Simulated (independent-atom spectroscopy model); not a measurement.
# Simulated characterisation of TiV₃O₈

Density 3.752 g/cm³ (from a DFT-relaxed cell); formula mass 329 g/mol; mass fractions Ti 14.6 %, V 46.5 %, O 38.9 %.

**Photoelectron survey.** Simulated survey. Each area is atoms × Dirac-Hartree-Slater cross section × dipole angular factor (unpolarised light) × TPP-2M mean free path, with flat transmission and tabulated elemental binding energies, so there are no chemical shifts. The TPP-2M gap parameter is set to 0, which shortens the paths if the solid is an insulator. At this photon energy non-dipole terms are ignored and TPP-2M is extrapolated. Listed are full shells bound by more than 14 eV, with kinetic energy above 150 eV and area above 1 % of the strongest (a doublet is listed only if both partners pass the cuts on binding and kinetic energy, and then whole if its stronger partner passes 1 %); Auger lines and the 2s levels of N, O and F are left out, and shallow levels are bands in real solids.

Conditions: photon energy 9251.7 eV, 54.7° between source and analyser.

```
binding energy (eV)  assignment  relative intensity
               66.3        V 3s                 2.1
              453.8    Ti 2p3/2                 1.1
              460.2    Ti 2p1/2                0.60
              512.1     V 2p3/2                 4.3
              519.8     V 2p1/2                 2.3
              532.0        O 1s                 8.4
              560.9       Ti 2s                 4.1
              626.7        V 2s                14.2
             4966.0       Ti 1s                31.7
             5465.0        V 1s               100.0
```

**Electron-excited X-ray lines.** Simulated for a thin foil from relativistic binary-encounter-Bethe cross sections with tabulated yields, Coster-Kronig feeding and branching; no absorption or detector response. Only a fixed set of main lines is modelled (Kα, Kβ; from Sc Lℓ, Lη, Lα, Lβ1-4,6,15, Lγ1-3; from Gd Mα and Mβ, which are rough), and Siegbahn partners within 80 eV are merged at their weighted mean. Lines under 0.5 % are left out.

Conditions: 200 keV beam, spectrum up to 40 keV.

```
energy (keV)  assignment  relative intensity
       0.395       Ti Lℓ                 2.3
       0.401       Ti Lη                0.81
       0.446        V Lℓ                 7.2
       0.452    Ti Lα1,2                 5.6
       0.454        V Lη                 2.4
       0.458      Ti Lβ1                 2.1
       0.511     V Lα1,2                28.5
       0.518       V Lβ1                10.0
       0.525     O Kα1,2               100.0
       0.529    Ti Lβ3,4                0.76
       0.590     V Lβ3,4                 2.5
       4.509    Ti Kα1,2                25.2
       4.932    Ti Kβ1,3                 3.3
       4.950     V Kα1,2                75.8
       5.427     V Kβ1,3                10.0
```
